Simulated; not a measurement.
Polymorphs of RuW, each relaxed with the unnamed program at the PBEsol level (PAW):

A: Cmcm
a = 2.750 Å, b = 9.960 Å, c = 4.290 Å, α = 90.00°, β = 90.00°, γ = 90.00°

```csv
atom,site,symmetry,x,y,z
W,4c,m2m,0.0000,0.3281,0.2500
Ru,4c,m2m,0.0000,0.0684,0.2500
```

B: rock salt (Fm-3m)
a = 5.075 Å, b = 5.075 Å, c = 5.075 Å, α = 90.00°, β = 90.00°, γ = 90.00°

```
atom  site  symmetry       x       y       z
----  ----  --------  ------  ------  ------
Ru      4a      m-3m  0.0000  0.0000  0.0000
W       4b      m-3m  0.5000  0.5000  0.5000
```

**Question.** Rank these by energy per atom at 0 K (lowest first), as PBEsol gives it.

**Answer.** A (+0 meV/atom), B (+844 meV/atom)

Typed or built starts, not in the databases checked: A; B. Unstable at this level: B. All cells were relaxed under the symmetry of their starts (and spin orders); stability against distortions was not tested throughout. Rows with no word on spin ran without spin polarisation. Spin–orbit coupling is left out wherever it is not named.

Energies hold the estimated change up to a 700 eV cutoff; steps of a few meV lie near the error of the meshes.

Potentials: the earlier of the program's two PAW sets. The files were generated under PBE; for other functionals the program regenerates the frozen cores, and for LDA and PBEsol the local potential too.
